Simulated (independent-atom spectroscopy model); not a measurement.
**X-ray reflectivity of NbN / TaN / Ag / Al₂O₃**

Model calculation of the specular X-ray reflectivity by Parratt recursion with Névot-Croce roughness and Henke factors; no beam divergence or background; θ is the grazing angle of incidence, not 2θ. Photon energy 8047.8 eV; layers from the top.

```csv
layer,density (g/cm³),thickness (nm),roughness of its top (nm)
NbN,7.46,18.1,0.69
TaN,13.06,19.1,0.6
Ag,9.97,8.59,0.16
Al₂O₃,3.95,substrate,0.84
```

(θ (°), log₁₀ R): (0.070, -0.01), (0.090, -0.01), (0.110, -0.01), (0.130, -0.02), (0.150, -0.02), (0.170, -0.02), (0.190, -0.03), (0.210, -0.03), (0.230, -0.04), (0.250, -0.04), (0.270, -0.05), (0.290, -0.06), (0.310, -0.07), (0.330, -0.08), (0.350, -0.11), (0.370, -0.16), (0.390, -0.32), (0.410, -1.22), (0.430, -0.72), (0.450, -0.44), (0.470, -0.65), (0.490, -1.10), (0.510, -1.88), (0.530, -2.52), (0.550, -2.16), (0.570, -1.79), (0.590, -1.38), (0.610, -1.38), (0.630, -1.76), (0.650, -2.15), (0.670, -1.92), (0.690, -2.04), (0.710, -2.87), (0.730, -2.91), (0.750, -2.25), (0.770, -2.26), (0.790, -2.54), (0.810, -2.48), (0.830, -2.27), (0.850, -2.31), (0.870, -2.63), (0.890, -3.12), (0.910, -3.23), (0.930, -3.43), (0.950, -4.34), (0.970, -3.26), (0.990, -2.82), (1.010, -2.78), (1.030, -3.04), (1.050, -3.36), (1.070, -3.11), (1.090, -2.93), (1.110, -3.04), (1.130, -3.56), (1.150, -5.02), (1.170, -3.74), (1.190, -3.50), (1.210, -3.69), (1.230, -4.04), (1.250, -3.72)

The reflectivity stays below one half from 0.39° on. Away from its ends the grid shows 9 minima deeper than 0.02 in log₁₀ R, and log₁₀ R is -3.7 at 1.25°.
